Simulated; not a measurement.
All numbers below come from DFT PBE, scalar-relativistic, plane waves, PAW. All cells share a 420 eV cutoff and Γ-centred k meshes spaced at most about 0.3 Å⁻¹ (about 0.25 or finer for metals, 2π included). No spin polarisation in the final relaxations.

Each of these unrelaxed guesses is relaxed in cell and atoms within its symmetry. A guess keeps its type if space group and coordination stay and the shape of the cell changes little (axis ratios within about 15 %, angles within 6°); the volume may change.

1. ZrTi2H6

Space group Fm-3m (No. 225). a = 6.841 Å, b = 6.841 Å, c = 6.841 Å, α = 90.00°, β = 90.00°, γ = 90.00°
```tsv
atom	site	symmetry	x	y	z
Zr	4b	m-3m	0.5000	0.0000	0.0000
Ti	8c	-43m	0.2500	0.7500	0.7500
H	24d	m.mm	0.0000	0.7500	0.7500
```

2. KBF4

Space group P4/mmm (No. 123). a = 3.029 Å, b = 3.029 Å, c = 8.060 Å, α = 90.00°, β = 90.00°, γ = 90.00°
```csv
atom,site,symmetry,x,y,z
K,1d,4/mmm,0.5000,0.5000,0.5000
B,1a,4/mmm,0.0000,0.0000,0.0000
F,2g,4mm,0.0000,0.0000,0.8102
F,2f,mmm.,0.5000,0.0000,0.0000
```

Question: Which guesses survive the relaxation?

Answer: Guess 1 keeps its type.

```json
{"guess": "1", "kept": "yes", "start group": "Fm-3m", "end group": "Fm-3m", "V start (Å³/atom)": "8.9", "V end": "10.1", "b/a and c/a, end over start": "1.00, 1.00", "nearest neighbours start": "H 2, Ti 6, Zr 12", "nearest neighbours end": "H 2, Ti 6, Zr 12"}
{"guess": "2", "kept": "no", "start group": "P4/mmm", "end group": "P4/mmm", "V start (Å³/atom)": "12.3", "V end": "12.2", "b/a and c/a, end over start": "1.00, 0.52", "nearest neighbours start": "B 6, F 1/2, K 12", "nearest neighbours end": "B 2, F 1/2, K 16"}
```

Neighbours count within 15 % of an atom's shortest distance; end groups are read at 0.02 Å (0.05 Å in metals).

Cells relaxed within their symmetry can be saddle points.

In counts of neighbours, a slash parts the counts of unlike sites.

Run times: of two of the runs behind this (PBE cell relaxation; inputs of 6 to 9 atoms), the shorter took 5.5 s of wall time and the longer 38 s, on one thread of AMD EPYC 9R45 (Zen 5) or Intel Xeon Platinum 8375C (Ice Lake). Launch command: `dft run input.yaml --threads 1 --pin off --max-ram 2048MiB --backend cpu --events-out ev --progress --plain --runs-dir out`. The hosts were shared, so the times are rough. The program was a development build.
